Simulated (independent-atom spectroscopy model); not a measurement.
## Electron-excited X-ray lines of LiCo₇O₇F

Material: LiCo₇O₇F, density 4.671 g/cm³ (from a DFT-relaxed cell). Calculated thin-foil intensities (RBEB ionisation, xraylib yields and rates) for an ideal detector. Only a fixed set of main lines is modelled (Kα, Kβ; from Sc Lℓ, Lη, Lα, Lβ1-4,6,15, Lγ1-3; from Gd Mα and Mβ, which are rough), and Siegbahn partners within 80 eV are merged at their weighted mean. Lines under 0.5 % are left out.

Conditions: 80 keV beam, spectrum up to 40 keV.

Peaks as energy (keV) (assignment, relative intensity): 0.525 (O Kα1,2, 62.7), 0.677 (F Kα1,2, 10.1), 0.678 (Co Lℓ, 8.8), 0.693 (Co Lη, 2.3), 0.776 (Co Lα1,2, 99.8), 0.791 (Co Lβ1, 28.5), 0.866 (Co Lβ3,4, 5.5), 6.925 (Co Kα1,2, 100.0), 7.649 (Co Kβ1,3, 13.5).

Question: How do the shares of the listed intensity compare with the atomic fractions?

Answer: Co: 78.0 % of the intensity, 43.8 % of the atoms; O: 18.9 % of the intensity, 43.8 % of the atoms; F: 3.0 % of the intensity, 6.2 % of the atoms. Ionisation cross sections and fluorescence yields differ from line to line. No peak is listed for Li (not excited, outside the range or under the cut).
